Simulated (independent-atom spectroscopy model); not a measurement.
## X-ray reflectivity of Ga₂O₃ / Nb₂O₅ / GaN

Calculated: specular X-ray reflectivity by Parratt recursion with Névot-Croce roughness and Henke factors; no beam divergence or background; θ is the grazing angle of incidence, not 2θ. Photon energy 8047.8 eV; layers from the top.

| layer | density (g/cm³) | thickness (nm) | roughness of its top (nm) |
| --- | --- | --- | --- |
| Ga₂O₃ | 5.35 | 5.94 | 0.49 |
| Nb₂O₅ | 4.58 | 22.8 | 0.51 |
| GaN | 6.15 | substrate | 0.34 |

| θ (°) | log₁₀ R |
| --- | --- |
| 0.08 | -0.01 |
| 0.11 | -0.01 |
| 0.14 | -0.01 |
| 0.17 | -0.01 |
| 0.2 | -0.02 |
| 0.23 | -0.02 |
| 0.26 | -0.04 |
| 0.29 | -0.08 |
| 0.32 | -1.14 |
| 0.35 | -0.61 |
| 0.38 | -1.37 |
| 0.41 | -1.09 |
| 0.44 | -1.22 |
| 0.47 | -1.68 |
| 0.5 | -1.89 |
| 0.53 | -1.75 |
| 0.56 | -1.83 |
| 0.59 | -2.19 |
| 0.62 | -2.57 |
| 0.65 | -2.42 |
| 0.68 | -2.35 |
| 0.71 | -2.56 |
| 0.74 | -3.02 |
| 0.77 | -3.09 |
| 0.8 | -2.83 |
| 0.83 | -2.83 |
| 0.86 | -3.10 |
| 0.89 | -3.46 |
| 0.92 | -3.27 |
| 0.95 | -3.07 |
| 0.98 | -3.11 |
| 1.01 | -3.38 |
| 1.04 | -3.64 |
| 1.07 | -3.46 |
| 1.1 | -3.31 |
| 1.13 | -3.37 |
| 1.16 | -3.64 |
| 1.19 | -3.93 |
| 1.22 | -3.79 |
| 1.25 | -3.64 |
| 1.28 | -3.70 |
| 1.31 | -4.01 |
| 1.34 | -4.39 |
| 1.37 | -4.20 |
| 1.4 | -4.01 |
| 1.43 | -4.08 |
| 1.46 | -4.43 |
| 1.49 | -4.83 |
| 1.52 | -4.50 |
| 1.55 | -4.29 |

The reflectivity stays below one half from 0.32° on. Away from its ends the grid shows 10 minima deeper than 0.02 in log₁₀ R, and log₁₀ R is -4.3 at 1.55°.
